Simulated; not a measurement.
ZnF$_{2}$:
Space group P4₂/mnm (No. 136); a = b = 4.8008 Å, c = 3.1752 Å, α = β = γ = 90.00°

```json
[
 {"atom": "Zn", "site": "2a", "symmetry": "m.mm", "x": "0.0000", "y": "0.0000", "z": "0.0000"},
 {"atom": "F", "site": "4f", "symmetry": "m.2m", "x": "0.3044", "y": "0.3044", "z": "0.0000"}
]
```

Relaxed at zero pressure with PBE (plane waves, PAW).

Task: The volume is lowered by 9 % and shape and atoms relax at that volume. What pressure results, and how do the axes share the change?

Result: 11.4 GPa; a -3.8 %, b -3.8 %, c -1.6 %; the energy rises by 35 meV/atom.

Task: The gap sampled on the k-mesh is 3.53 eV before. And after?

Result: 3.60 eV.

Task: Give the new structure.

Result: 
Space group P4₂/mnm (No. 136); a = b = 4.6168 Å, c = 3.1244 Å, α = β = γ = 90.00°

```json
[
 {"atom": "Zn", "site": "2a", "symmetry": "m.mm", "x": "0.0000", "y": "0.0000", "z": "0.0000"},
 {"atom": "F", "site": "4f", "symmetry": "m.2m", "x": "0.3024", "y": "0.3024", "z": "0.0000"}
]
```

The phase is kept; no other phase was compared at this pressure.

Space group P4_2/mnm (rutile). Symmetry was held in the PBE relaxation.

Potentials: the later of the program's two PAW sets.
